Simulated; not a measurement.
Ce:
```
CELL_PARAMETERS angstrom
      0.00000     2.28791     2.28791
      2.28791     0.00000     2.28791
      2.28791     2.28791     0.00000
ATOMIC_POSITIONS crystal
  Ce 0.00000 0.00000 0.00000
```

Relaxed with PBEsol. Special points in fractions of this cell's reciprocal vectors: Γ (0.000, 0.000, 0.000); X (0.500, 0.000, 0.500); U (0.625, 0.250, 0.625); K (0.375, 0.375, 0.750); L (0.500, 0.500, 0.500); W (0.500, 0.250, 0.750).

Question: List the band energies nearest the Fermi level at these points for the unnamed program at the PBEsol level (PAW).

Answer: In eV from the Fermi level; about four levels below and three above (degenerate sets whole), none deeper than 8.9 eV; points with the same levels are listed once.

```csv
k,below,above
Γ,-2.62 -0.32,0.40 0.40 0.40
X,-3.32 -2.66,0.54 0.69 0.69
U,-2.47 -0.49,0.49 0.66 0.66
L,-2.26 -0.23,0.48 0.48 0.87
W,-1.35 -0.01 -0.01,0.18 0.78 0.78
```

Space group Fm-3m (fcc (Cu type)). The PBEsol relaxation kept the symmetry of its start. The workflow began spin-polarised and lost its moments. The volume lies over 15 % below that of the usual cell of this phase: another minimum, or an error of the functional. The 4f shell is in the valence. No Hubbard U is applied. Spin–orbit coupling is left out wherever it is not named.

Potentials: the earlier of the program's two PAW sets. The files were generated under PBE; for other functionals the program regenerates the frozen cores, and for LDA and PBEsol the local potential too.
